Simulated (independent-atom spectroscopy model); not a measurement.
# Electron backscattering and penetration of TePtSe

Material: TePtSe, density 9.44 g/cm³ (from a DFT-relaxed cell). Monte Carlo simulation with 6000 electron tracks, free-atom Dirac elastic cross sections and the Joy-Luo stopping power; no straggling, secondaries or channelling.

Beam tilt 60° from the normal.

| beam (keV) | backscatter coefficient | mean exit energy / beam energy | depth holding 99 % of tracks (nm) | median deposition depth (nm) | radius holding 90 % of exits (nm) |
| --- | --- | --- | --- | --- | --- |
| 3 | 0.56 | 0.76 | 55 | 13 | 33 |
| 15 | 0.60 | 0.82 | 610 | 160 | 330 |
| 20 | 0.60 | 0.82 | 960 | 250 | 520 |

Run: 1.0 s of CPU time on 1 thread of Intel(R) Xeon(R) Processor @ 2.60GHz (shared host), peak memory 0.87 GiB.
